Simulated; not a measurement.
The relaxed structure here is a generated cell of BePd: the first start was made by placing the elements on the sites of a structure type, and the end was not matched to a known phase here, so it may be hypothetical.

One stationary structure of BePd. Method: PBEsol (plane waves to 420 eV, PAW, scalar-relativistic).

```
CELL_PARAMETERS angstrom
      2.84739     0.00000     0.00000
      0.00000     2.84739     0.00000
      0.00000     0.00000     5.54424
ATOMIC_POSITIONS crystal
  Be 0.50000 0.00000 0.60873
  Be 0.00000 0.50000 0.39127
  Pd 0.50000 0.00000 0.18068
  Pd 0.00000 0.50000 0.81932
```

Question: Find the space group and the Wyckoff positions (tolerance 0.01 Å).

Answer: Space group P4/nmm, origin choice 1 (No. 129); a = 2.8474 Å, b = 2.8474 Å, c = 5.5442 Å, α = 90.00°, β = 90.00°, γ = 90.00°

| atom | site | symmetry | x | y | z |
|---|---|---|---|---|---|
| Be | 2c | 4mm | 0.0000 | 0.5000 | 0.3913 |
| Pd | 2c | 4mm | 0.5000 | 0.0000 | 0.1807 |

This is the AFLOW prototype AB_tP4_129_c_c (B11, as in TiCu).

Question: Give the shortest distances between elements (the closest pairs, up to four, under 3.6 Å).

Answer: Be–Pd 2.33 Å; Be–Be 2.35 Å; Pd–Pd 2.84 Å.

```json
{
  "volume_per_atom": "11.24 Å³",
  "band_gap": "no gap (metallic)",
  "Density of states at the Fermi level": "about 0.35 states/eV/atom (0.05 eV Fermi–Dirac broadening, 16×16×9 k-mesh)"
}
```

No spin polarisation in the result.

The run could not lose the symmetry of its start: the end is stationary, and may be a saddle point rather than a minimum.
